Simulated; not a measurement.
Y2NTe2:
```yaml
crystal:
  lattice:
    - [3.67845, 0.00000, 0.00000]
    - [-1.83922, 3.18563, 0.00000]
    - [0.00000, 0.00000, 40.00000]
  atoms:
    - { symbol: Te, position: [0.33333, 0.66667, 0.41196] }
    - { symbol: Y, position: [0.66667, 0.33333, 0.46666] }
    - { symbol: N, position: [0.00000, 0.00000, 0.50000] }
    - { symbol: Y, position: [0.33333, 0.66667, 0.53334] }
    - { symbol: Te, position: [0.66667, 0.33333, 0.58804] }
```
Free-standing layer in the xy plane with vacuum along z and no interaction between images.

In-plane strain on the r²SCAN+D4-relaxed layer, atoms relaxed; DFT-r²SCAN+D4 with PAW potentials. Biaxial strain keeps the layer's symmetry, strain along x alone lowers it to C2/m, and the cell stays one formula unit, so buckling under compression is not allowed; words on stability below refer to the unstrained layer.

| strain x / y (%) | ΔE (meV/atom) | tension xx (N/m) | tension yy (N/m) | thickness (Å) | work function (eV) |
|---|---|---|---|---|---|
| -4 / -4 | 29.8 | -5.78 | -5.78 | 7.25 | 4.86 |
| -2 / -2 | 6.7 | -2.42 | -2.42 | 7.15 | 5.03 |
| -1 / 0 | 0.4 | -0.53 | -0.71 | 7.07 | 5.16 |
| 0 / 0 | 0.0 | 0.00 | 0.00 | 7.04 | 5.20 |
| 1 / 0 | 0.5 | 0.73 | 0.66 | 7.02 | 5.25 |
| 2 / 2 | ___ | ___ | ___ | ___ | ___ |
| 4 / 4 | ___ | ___ | ___ | ___ | ___ |

Some entries are withheld; supply them.


- 2 / 2, ΔE (meV/atom): 7.1
- 2 / 2, tension xx (N/m): 2.25
- 2 / 2, tension yy (N/m): 2.25
- 2 / 2, thickness (Å): 6.94
- 2 / 2, work function (eV): 5.37
- 4 / 4, ΔE (meV/atom): 26.9
- 4 / 4, tension xx (N/m): 4.41
- 4 / 4, tension yy (N/m): 4.41
- 4 / 4, thickness (Å): 6.85
- 4 / 4, work function (eV): 5.55

Space group P-3m1 (M2XT2 MXene (fcc sites)-type). The layer was typed in or built on a layer type; whether it exists free-standing was not checked. Symmetry was held in the r²SCAN+D4 relaxation; its stability against distortions was not tested. At -1 / 0 the tension along y is larger in size than that along x, the strained direction, which hints at a layer soft or unstable against in-plane shear, or at an 18×18 k-mesh too coarse for this metal's small stress differences. The workflow began spin-polarised and lost its moments. Scalar-relativistic: spin–orbit coupling is off unless named, which matters more the heavier the elements.

Potentials: the later of the program's two PAW sets.
